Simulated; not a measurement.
MoSe2 (fluorite or antifluorite type, Fm-3m), a = b = c = 6.111 Å, α = β = γ = 90.00°; the cell used has 3 atoms.

Relaxed with PBEsol.

Problem. Decompose the optical modes at the zone centre into irreducible representations, and say which are infrared and Raman allowed.

Solution. Point group m-3m: Γ_opt = T1u + T2g. Infrared: T1u. Raman: T2g.

Problem. Assign frequencies (DFPT, PBEsol in a plane-wave PAW code).

Solution. T1u 139, T2g 174 cm⁻¹.

The cell is a constructed one: a structure type filled with these elements; neither database checked (COD, Materials Project) lists it. It is not the phase usual at ambient conditions (space group No. 194). Symmetry was held in the PBEsol relaxation; of distortions, only those at the zone centre were tested. No spin polarisation was allowed. As this level gives no gap, phonon frequencies hold no LO–TO term and depend on the k-mesh and smearing (Fermi–Dirac, 0.1 eV here).

Potentials: the earlier of the program's two PAW sets. The files were generated under PBE; for other functionals the program regenerates the frozen cores, and for LDA and PBEsol the local potential too.
